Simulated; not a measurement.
# KMnAg3C6N6: gradients before and after relaxing the atoms

Start: a refined structure from the COD, atoms as given.

Space group P312 (No. 149); a = 6.8904, c = 8.1649 Å, γ = 120.00°.

```csv
site,Wyckoff,site symmetry,x,y,z
K,1c,3.2,0.3333,0.6667,0.0000
Mn,1a,3.2,0.0000,0.0000,0.0000
Ag,3k,..2,0.5047,0.0094,0.5000
C,6l,1,0.3466,0.0044,0.2847
N,6l,1,0.2571,0.9980,0.1658
```

One atom of each set is listed.

The numbers come from a DFT calculation (PBE, plane waves and PAW, scalar-relativistic, collinear spin, 420 eV cutoff, Γ-centred 5×5×4 k-points, Fermi–Dirac smearing 0.05 eV). Start moments as typed (μB): 4 on each Mn, none on the rest.

The largest force at the start is 3.7 eV/Å. Relaxing the ions at fixed cell moves them by 0.033 Å at most (atom 5, Ag) and 0.021 Å rms.

| site | moved (Å) | first shell before | first shell after | V_zz before (10²¹ V/m²) | η before |
| --- | --- | --- | --- | --- | --- |
| K | 0.000 | 6 N at 2.92 Å | 6 N at 2.92 Å | 0.72 | 0.00 |
| Mn | 0.000 | 6 N at 2.24 Å | 6 N at 2.22 Å | -0.19 | 0.00 |
| Ag | 0.033 | 2 C at 2.06 Å, angle 178° | 2 C at 2.05 Å, angle 177° | -28.2 | 0.04 |
| C | 0.019 | 1 N at 1.14 Å, 1 Ag at 2.06 Å, angle 179° | 1 N at 1.17 Å, 1 Ag at 2.05 Å, angle 179° | -5.85 | 0.05 |
| N | 0.020 | 1 C at 1.14 Å, 1 Mn at 2.24 Å, angle 159° | 1 C at 1.17 Å, 1 Mn at 2.22 Å, angle 159° | -6.94 | 0.05 |

Question: How do the gradients change?

Answer: 

```csv
site,V_zz after,η after,change of V_zz
K,0.74,0.00,+0.02
Mn,-0.25,0.00,-0.06
Ag,-28.6,0.03,-0.40
C,-5.71,0.05,+0.14
N,-6.42,0.05,+0.52
```

The largest change of V_zz is on N, from -6.94 to -6.42. In per cent, |V_zz| changes by +3 on K, +1 on Ag, -3 on C, -8 on N (all sites that start above 0.5). Forces this large mark an entry whose positions are poorly determined or wrongly transcribed.

Without spin–orbit coupling (the program notes it for Ag) the gradients can shift by some per cent, and by up to a factor of two, as the program warns. The database entry as given showed forces above 3 eV/Å or a pressure above 30 GPa, though relaxing it moves no atom far. All moments are parallel here, as the start or the cell imposes; many such compounds order antiparallel, where fields and spin densities carried over to other atoms largely cancel. The magnetic order is the one that the run reached from its start moments, not necessarily the measured one.
Before: At this cell the principal stresses reach 8 GPa in size with PBE, which can matter for small gradients.

Time and hardware: of two timed runs behind this (inputs of 17 atoms), the shorter needed 2.2 min of wall time and the longer 4.3 min, on 2 threads of Intel Xeon at 2.5 GHz (Skylake/Cascade Lake). Launch command: `dft run input.yaml --threads 2 --pin off --max-ram 5120MiB --backend cpu --events-out ev --progress --plain --runs-dir out`. The hosts were shared, so the times are rough. The program was a development build.
